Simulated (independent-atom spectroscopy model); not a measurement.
X-ray reflectivity of BN / B₄C / Bi₂Se₃ / GaN

Calculated: specular X-ray reflectivity by Parratt recursion with Névot-Croce roughness and Henke factors; no beam divergence or background; θ is the grazing angle of incidence, not 2θ. Photon energy 10000 eV; layers from the top.

```csv
layer,density (g/cm³),thickness (nm),roughness of its top (nm)
BN,2.02,12.5,0.56
B₄C,2.27,3.45,0.41
Bi₂Se₃,6.54,6.36,0.46
GaN,6.15,substrate,0.34
```

```tsv
θ (°)	log₁₀ R
0.09	0.00
0.13	0.00
0.17	-0.01
0.21	-0.07
0.25	-0.14
0.29	-0.89
0.33	-1.53
0.37	-2.39
0.41	-2.36
0.45	-2.12
0.49	-2.22
0.53	-2.65
0.57	-3.51
0.61	-3.37
0.65	-3.02
0.69	-3.04
0.73	-3.33
0.77	-3.97
0.81	-4.48
0.85	-3.81
0.89	-3.58
0.93	-3.65
0.97	-4.00
1.01	-4.62
1.05	-4.41
1.09	-4.10
1.13	-4.11
1.17	-4.38
1.21	-4.96
1.25	-5.42
1.29	-4.92
1.33	-4.72
1.37	-4.77
1.41	-5.06
1.45	-5.64
1.49	-5.56
1.53	-5.18
1.57	-5.11
1.61	-5.32
1.65	-5.83
1.69	-6.10
1.73	-5.76
1.77	-5.65
1.81	-5.77
1.85	-6.09
1.89	-6.56
1.93	-6.46
1.97	-6.13
2.01	-6.02
2.05	-6.12
2.09	-6.41
2.13	-6.65
2.17	-6.54
2.21	-6.46
2.25	-6.58
2.29	-6.90
2.33	-7.37
2.37	-7.51
2.41	-7.33
2.45	-7.23
```

The reflectivity stays below one half from 0.29° on. Away from its ends the grid shows 10 minima deeper than 0.02 in log₁₀ R, and log₁₀ R is -7.2 at 2.45°. Above the critical angle this step would barely resolve the fastest fringes.
